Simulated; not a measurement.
## TaAl: computed property card

TaAl:
Space group Pm-3m (No. 221); a = b = c = 3.208 Å, α = β = γ = 90.00°

```
atom  site  symmetry       x       y       z
----  ----  --------  ------  ------  ------
Ta      1a      m-3m  0.0000  0.0000  0.0000
Al      1b      m-3m  0.5000  0.5000  0.5000
```

Space group Pm-3m (No. 221), CsCl type; conventional cell a = b = c = 3.2081 Å, α = β = γ = 90.00°.

Method: DFT-r²SCAN with PAW potentials. Geometry: relaxed at this level of theory. Other levels are named where they apply.

### Cell and energy

Volume per atom: 16.51 Å³
Density: 10.46 g/cm³
Formation energy from the elements (no fitted shifts): 0.069 eV/atom

### Electronic structure

* **Electronic character**: metallic (no gap)
* **Density of states at the Fermi level**: 0.96 states/eV per atom (mean over ±0.08 eV)
* **Gap with spin–orbit coupling**: none (metallic)

### Mechanics

Bulk modulus (Birch–Murnaghan fit): 163 GPa
Pressure derivative B′: 3.8
Elastic constants (relaxed ions, GPa): C11 = -13.4, C12 = 251, C44 = 38.6
Mechanical stability: unstable (C has a negative eigenvalue)

### Charges

- Bader charges = Ta -0.39, Al +0.39 e

The start of the workflow was typed in or built on a structure type; neither database checked (COD, Materials Project) lists it. This CsCl-type cell is hypothetical and not a stable phase at this level: it lies above the elements in energy and is mechanically unstable. Symmetry was held in the r²SCAN relaxation. No spin polarisation was allowed. As this level gives no gap, shear constants depend on the k-mesh and smearing (Fermi–Dirac, 0.1 eV here). The references are the lowest solids computed at this level, not always the standard phases. Scalar-relativistic: spin–orbit coupling is off unless named, which matters more the heavier the elements.

Potentials: the earlier of the program's two PAW sets. The files were generated under PBE; for other functionals the program regenerates the frozen cores, and for LDA and PBEsol the local potential too.
